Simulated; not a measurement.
CuCl:
```cif
data_Cl4Cu4
_chemical_formula_sum 'Cu4 Cl4'
_space_group_name_H-M_alt 'F-43m'
_space_group_IT_number 216
_space_group_name_Hall 'F -4 2 3'
_cell_length_a 5.35746
_cell_length_b 5.35746
_cell_length_c 5.35746
_cell_angle_alpha 90.000
_cell_angle_beta 90.000
_cell_angle_gamma 90.000
loop_
_atom_site_label
_atom_site_type_symbol
_atom_site_symmetry_multiplicity
_atom_site_Wyckoff_symbol
_atom_site_fract_x
_atom_site_fract_y
_atom_site_fract_z
_atom_site_occupancy
Cu1 Cu 4 a 0.00000 0.00000 0.00000 1
Cl1 Cl 4 c 0.25000 0.25000 0.25000 1
```
(The calculation used a cell of 2 atoms; values per cell refer to that cell.)

Relaxed with r²SCAN. Independent-particle spectrum: no excitons, no local fields, no scissors shift; 0.1 eV broadening; ε₁ of the summed bands alone.

Task: Tabulate the dielectric function from DFT-r²SCAN with PAW potentials.

Result: 

```csv
E (eV),ε₁ xx,ε₂ xx
0.0,4.59,0.00
0.3,4.62,0.00
0.6,4.70,0.00
0.9,4.99,0.05
1.2,4.89,0.62
1.5,4.65,0.65
1.8,4.57,0.62
2.1,4.57,0.60
2.4,4.61,0.60
2.7,4.68,0.62
3.0,4.79,0.66
3.3,4.93,0.73
3.6,5.12,0.86
3.9,5.31,1.22
4.2,5.13,1.29
4.5,5.50,1.29
4.8,6.22,2.26
5.1,5.24,2.84
5.4,4.83,2.86
5.7,4.60,2.19
6.0,6.02,3.15
6.3,5.85,4.04
6.6,3.86,5.09
6.9,2.74,3.98
7.2,3.36,3.32
7.5,3.85,3.56
7.8,4.09,4.29
8.1,2.97,5.03
8.4,2.69,4.34
8.7,2.91,4.85
9.0,2.60,5.25
9.3,1.15,5.46
9.6,0.79,4.84
9.9,0.36,4.49
10.2,0.35,3.68
10.5,0.52,4.09
10.8,0.29,3.69
11.1,-0.08,4.02
11.4,0.00,3.14
11.7,-0.19,3.89
12.0,-0.83,2.17
```

Task: From ε at 1.2 eV (xx: 4.89 + 0.62i), find n, k, the normal reflectivity and the absorption coefficient.

Result: n = 2.22, k = 0.140, R = 15 %, α = 2kE/ħc = 17000 cm⁻¹.

With all bands, ε∞ without local fields is 4.72. DFPT, with local fields, gives 4.50.

Symmetry was held in the r²SCAN relaxation; phonons on a q-mesh show no instability. The run is not spin-polarised.

Potentials: the later of the program's two PAW sets.
